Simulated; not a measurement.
## ⁸⁷Rb nuclear quadrupole resonance in KRb2SiF7

Cell: a computed structure from the Materials Project (it need not be an observed phase).

```cif
data_KRb2SiF7
_symmetry_space_group_name_H-M 'Cmmm'
_symmetry_Int_Tables_number 65
_cell_length_a 11.2348
_cell_length_b 11.3355
_cell_length_c 5.8146
_cell_angle_alpha 90.000
_cell_angle_beta 90.000
_cell_angle_gamma 90.000
loop_
_atom_site_label
_atom_site_type_symbol
_atom_site_symmetry_multiplicity
_atom_site_Wyckoff_symbol
_atom_site_fract_x
_atom_site_fract_y
_atom_site_fract_z
K K 4 h 0.1950 0.0000 0.5000
Rb3 Rb 4 e 0.2500 0.2500 0.0000
Rb5 Rb 4 j 0.5000 0.8061 0.5000
Si7 Si 2 a 0.0000 0.0000 0.0000
Si8 Si 2 b 0.5000 0.0000 0.0000
F9 F 8 n 0.5000 0.6063 0.7883
F11 F 8 o 0.3919 0.0000 0.7888
F17 F 4 i 0.5000 0.8484 0.0000
F19 F 4 g 0.1529 0.0000 0.0000
F21 F 4 f 0.2500 0.2500 0.5000
```

One atom of each set is listed; the run and its k-mesh use a cell of 22 atoms with edges of 7.98, 7.98, 5.81 Å.

Method: Kohn–Sham DFT, PBE, plane waves and PAW, scalar-relativistic, 420 eV cutoff, Γ-centred 3×3×4 k-points, Fermi–Dirac smearing 0.02 eV.

⁸⁷Rb: I = 3/2, Q = 133.5 mb (year-2017 value). Static lattice, zero field.

Sites with a gradient: Rb3 (2 atoms; 14 F at 2.91–3.48 Å); Rb5 (2 atoms; 10 F at 2.82–3.02 Å).

Problem. The simulated spectrum has lines at 1.76, 4.72 MHz. Sort them into the sets that belong together, and say which site each set most likely comes from.

Solution. For I = 3/2 there is one line, ν = (|C_Q|/2)(1 + η²/3)^½. Rb3: 4.72 MHz (|C_Q| = 9.44 MHz, η = 0.05). Rb5: 1.76 MHz (|C_Q| = 3.45 MHz, η = 0.33).

The sites follow from the calculation. Like point charges on the first shell alone (each adding as 1/d³) would give the same order.

Without spin–orbit coupling (the program notes it for Rb) the gradients can shift by some per cent, and by up to a factor of two, as the program warns.

Run time: the run behind this (22 atoms in its input) took 59 s (wall time) on one thread of Arm Neoverse V1. Command: `dft run input.yaml --threads 1 --pin off --max-ram 2560MiB --backend cpu --events-out ev --progress --plain --runs-dir out`. The host was shared with other jobs. The program was a development build.
